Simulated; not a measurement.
BAs:
```
CELL_PARAMETERS angstrom
      3.42902     0.00000     0.00000
     -1.71451     2.96962     0.00000
      0.00000     0.00000     7.40253
ATOMIC_POSITIONS crystal
  B  0.00000 0.50000 0.33333
  B  0.50000 0.50000 0.66667
  B  0.50000 0.00000 0.00000
  As 0.00000 0.50000 0.83333
  As 0.50000 0.50000 0.16667
  As 0.50000 0.00000 0.50000
```

Cartesian axes are those of the cell as given.

Give the proper piezoelectric stress tensor with relaxed ions from PBEsol in a plane-wave PAW code.

In C/m², rows x, y, z, Voigt columns; mesh uncertainty up to 0.01.
```
 0.00   0.00   0.00   0.44   0.00   0.00
 0.00   0.00   0.00   0.00  -0.44   0.00
 0.00   0.00   0.00   0.00   0.00   0.00
```

The elastic tensor of the same run (GPa):

```tsv
	1	2	3	4	5	6
1	335	39.8	65.6	0.0	0.0	0.0
2	39.8	335	65.6	0.0	0.0	0.0
3	65.6	65.6	313	0.0	0.0	0.0
4	0.0	0.0	0.0	169	0.0	0.0
5	0.0	0.0	0.0	0.0	169	0.0
6	0.0	0.0	0.0	0.0	0.0	148
```

Convert to strain constants d = e·S.

In pC/N:
```
 0.0   0.0   0.0   2.6   0.0   0.0
 0.0   0.0   0.0   0.0  -2.6   0.0
 0.0   0.0   0.0   0.0   0.0   0.0
```

Space group P6_422. The start of the workflow was typed in or built on a structure type; neither database checked (COD, Materials Project) lists it. It is not the phase usual at ambient conditions (space group No. 216). Symmetry was held in the PBEsol relaxation; of distortions, only those at the zone centre were tested. Its formation energy is positive at this level, so the cell may be metastable or incomplete.

Potentials: the earlier of the program's two PAW sets. The files were generated under PBE; for other functionals the program regenerates the frozen cores, and for LDA and PBEsol the local potential too.
